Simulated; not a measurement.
ZnS:
```cif
data_S6Zn6
_chemical_formula_sum 'Zn6 S6'
_space_group_name_H-M_alt 'P63mc'
_space_group_IT_number 186
_space_group_name_Hall 'P 6c -2c'
_cell_length_a 3.80907
_cell_length_b 3.80907
_cell_length_c 18.69044
_cell_angle_alpha 90.000
_cell_angle_beta 90.000
_cell_angle_gamma 120.000
loop_
_atom_site_label
_atom_site_type_symbol
_atom_site_symmetry_multiplicity
_atom_site_Wyckoff_symbol
_atom_site_fract_x
_atom_site_fract_y
_atom_site_fract_z
_atom_site_occupancy
Zn1 Zn 2 b 0.66667 0.33333 0.33328 1
Zn2 Zn 2 b 0.33333 0.66667 0.16682 1
Zn3 Zn 2 a 0.00000 0.00000 0.00003 1
S1 S 2 b 0.66667 0.33333 0.45813 1
S2 S 2 b 0.33333 0.66667 0.29164 1
S3 S 2 a 0.00000 0.00000 0.12511 1
```

Relaxed at zero pressure with plane-wave PAW r²SCAN.

**Question.** The volume is lowered by 9 % and shape and atoms relax at that volume. What pressure results, and how do the axes share the change?

**Answer.** 9.1 GPa; a -3.1 %, b -3.1 %, c -3.0 %; the energy rises by 46 meV/atom.

**Question.** The gap sampled on the k-mesh is 2.73 eV before. And after?

**Answer.** 3.17 eV.

**Question.** Give the new structure.

**Answer.** 
Space group P6₃mc (No. 186); a = b = 3.6894 Å, c = 18.1300 Å, α = β = 90.00°, γ = 120.00°

```tsv
atom	site	symmetry	x	y	z
Zn	2b	3m.	0.6667	0.3333	0.3333
Zn	2b	3m.	0.3333	0.6667	0.1669
Zn	2a	3m.	0.0000	0.0000	0.0001
S	2b	3m.	0.6667	0.3333	0.4580
S	2b	3m.	0.3333	0.6667	0.2916
S	2a	3m.	0.0000	0.0000	0.1250
```

The phase is kept; no other phase was compared at this pressure.

Space group P6_3mc (6H polytype). The workflow started from a Materials Project entry (that database holds measured and hypothetical structures alike). Its sites differ from those of the usual phase in this space group: another stacking or structure type. The cell was relaxed with r²SCAN under the symmetry of its start; whether a distortion lowers the energy is not shown.

Potentials: the later of the program's two PAW sets.
